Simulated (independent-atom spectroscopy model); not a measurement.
Model calculation of the angle-resolved photoelectron peak ratio of a uniform film on a substrate, with effective attenuation lengths from TPP-2M inelastic mean free paths (nominal band gaps) corrected for elastic scattering by the single-scattering albedo, Dirac-Hartree-Slater cross sections, magic-angle geometry in the dipole approximation. Angles are from the surface normal. Film AlN (2.91 g/cm³) on InP (4.81 g/cm³), photon energy 9251.7 eV, peaks Al 1s (film) and In 2p3/2 (substrate).

Attenuation lengths: 12.7 nm for the film peak in the film, 9.53 nm for the substrate peak in the film and 8.48 nm in the substrate.

Q: The model is R = R∞·[1 − exp(−d/(L_f cos θ))]/exp(−d/(L_s cos θ)), with L_f and L_s the lengths of the film and substrate peaks in the film, and R∞ = 0.3969 the ratio of the two bulk signals. How thick is the film?

```
emission angle (°)  film/substrate ratio
                 0                  8.36
                10                  8.81
                20                  10.4
                30                  14.0
                40                  23.0
                45                  32.8
                50                  51.7
                55                  94.3
```

A: d = 30 nm. At normal emission 1 − exp(−d/L_f) = 0.905 and exp(−d/L_s) = 0.0430, which gives R ≈ 8.36.
